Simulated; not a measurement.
**Is this B6Br stable against decomposition?**

Level of theory: DFT PBE, scalar-relativistic, plane waves, PAW. Settings: cutoff 420 eV, Γ-centred meshes spaced at most about 0.3 Å⁻¹, and about 0.25 Å⁻¹ or finer for metals (2π included), Gaussian smearing. No spin polarisation.

Energies over the elements count from the elements' standard structures at the same level, with no fitted energy shifts. The references include crystalline Br.

All energies are static (0 K, no zero-point motion). No dispersion correction is applied, so the spacing and binding between layers, chains or molecules are poorly described (BBr3 P6_3/m). The reference form of Br is held partly by dispersion forces, which this level lacks.

The competitors are the elements and 1 reference phase of this chemical system (from databases or known types: BBr3), relaxed at the same level; other known phases may be missing.

The candidate was reached from: SiB6 type (Pm-3m).

```cif
data_structure
_symmetry_space_group_name_H-M 'Pm-3m'
_symmetry_Int_Tables_number 221
_cell_length_a 4.2446
_cell_length_b 4.2446
_cell_length_c 4.2446
_cell_angle_alpha 90.000
_cell_angle_beta 90.000
_cell_angle_gamma 90.000
_cell_volume 76.47
loop_
_atom_site_label
_atom_site_type_symbol
_atom_site_symmetry_multiplicity
_atom_site_Wyckoff_symbol
_atom_site_fract_x
_atom_site_fract_y
_atom_site_fract_z
_atom_site_occupancy
B1 B 6 f 0.19737 0.50000 0.50000 1
Br1 Br 1 a 0.00000 0.00000 0.00000 1
```

Question: Where does it stand against these competitors?

Answer: Not stable. Its formation energy is 0.612 eV/atom. The lowest competing mixture at this composition is this:

| phase | space group | source | share of atoms | ΔE_f (eV/atom) |
| --- | --- | --- | --- | --- |
| B | - | element | 0.8095 | 0.000 |
| BBr3 | P6_3/m (No. 176) | Materials Project | 0.1905 | -0.526 |

The mixture lies at -0.100 eV/atom, and the candidate lies 0.71 eV/atom above it. The candidate matches no cell in the subsets of the Crystallography Open Database and the Materials Project at hand. The margin is far too high for a likely synthesis. It holds B–B bonds in all directions (shortest 1.68 Å).
